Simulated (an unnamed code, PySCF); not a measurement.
## Data sheet of H2B (SMILES [BH2], multiplicity 2)

**Molecular properties.** Dipole moment: 0.50 D (PBE/def2-TZVPD, PySCF) [1]. Dipole moment: 0.49 D (PBE0/def2-TZVPD, PySCF) [2]. Dipole moment: 0.45 D (r2SCAN/def2-TZVPD, PySCF) [1]. Dipole moment: 0.53 D (ωB97X/def2-TZVPD, PySCF) [2]. Mean static polarisability: 21.4 bohr³ (PBE/def2-TZVPD, PySCF) [1]. Mean static polarisability: 20.5 bohr³ (PBE0/def2-TZVPD, PySCF) [2]. Mean static polarisability: 20.4 bohr³ (r2SCAN/def2-TZVPD, PySCF) [1]. Mean static polarisability: 20.3 bohr³ (ωB97X/def2-TZVPD, PySCF) [2]. Atomisation energy: 169.9 kcal/mol (CCSD(T)/CBS(cc-pVQZ,cc-pV5Z) + [CCSDT(Q) - CCSD(T)]/cc-pVQZ + [FCI - CCSDT(Q)]/cc-pVTZ + core + X2C, the unnamed code) [3]. Atomisation energy De: 708.0 kJ/mol (CCSD(T)/CBS(cc-pVQZ,cc-pV5Z), the unnamed code) [4]. Vertical ionisation energy (to the singlet): 9.0 eV (CCSD(T)/CBS(aug-cc-pVTZ,aug-cc-pVQZ), the unnamed code) [4].

[1] gas phase, geometry ωB97X-D3(BJ)/def2-TZVPD. [2] gas phase, geometry PBE0-D3(BJ)/def2-TZVPD. [3] electronic, to ground-state atoms. No spin-orbit coupling. [4] geometry B3LYP-D3(BJ)/def2-TZVP (unnamed code). Frozen core, no spin-orbit coupling.

Read each number with its level of theory.
